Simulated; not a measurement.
## YSi and its competing phases

Method: DFT PBE, scalar-relativistic, plane waves, PAW. Settings: cutoff 420 eV, Γ-centred meshes spaced at most about 0.3 Å⁻¹, and about 0.25 Å⁻¹ or finer for metals (2π included), Gaussian smearing. No spin polarisation.

The zero of energy is the elements' standard structures at the same level; no fitted shifts are applied.

These are static total energies at zero pressure.

The competitors are the elements and 5 reference phases of this chemical system (from databases or known types: Y3Si, Y5Si3, YSi, YSi2, YSi3), relaxed at the same level; other known phases may be missing.

The candidate was reached from: close-packed layers stacked ABAC.

```cif
data_structure
_symmetry_space_group_name_H-M 'P3m1'
_symmetry_Int_Tables_number 156
_cell_length_a 3.7933
_cell_length_b 3.7933
_cell_length_c 7.8776
_cell_angle_alpha 90.000
_cell_angle_beta 90.000
_cell_angle_gamma 120.000
_cell_volume 98.17
loop_
_atom_site_label
_atom_site_type_symbol
_atom_site_symmetry_multiplicity
_atom_site_Wyckoff_symbol
_atom_site_fract_x
_atom_site_fract_y
_atom_site_fract_z
_atom_site_occupancy
Y1 Y 1 a 0.00000 0.00000 0.01598 1
Y2 Y 1 c 0.66667 0.33333 0.64861 1
Si1 Si 1 b 0.33333 0.66667 0.28077 1
Si2 Si 1 a 0.00000 0.00000 0.39572 1
```

Task: Is it stable, and against what?

Result: Not the lowest form: another structure of the same formula lies lower. Its formation energy is -0.282 eV/atom. The lowest competing phase at this composition is this:

```
phase    space group             source  share of atoms  ΔE_f (eV/atom)
  YSi  Cmcm (No. 63)  Materials Project          1.0000          -0.861
```

The candidate lies 0.58 eV/atom above this phase. The candidate matches no cell in the subsets of the Crystallography Open Database and the Materials Project at hand. A phase this far over the hull is unlikely to be made. It holds Si–Si nets (shortest 2.37 Å).
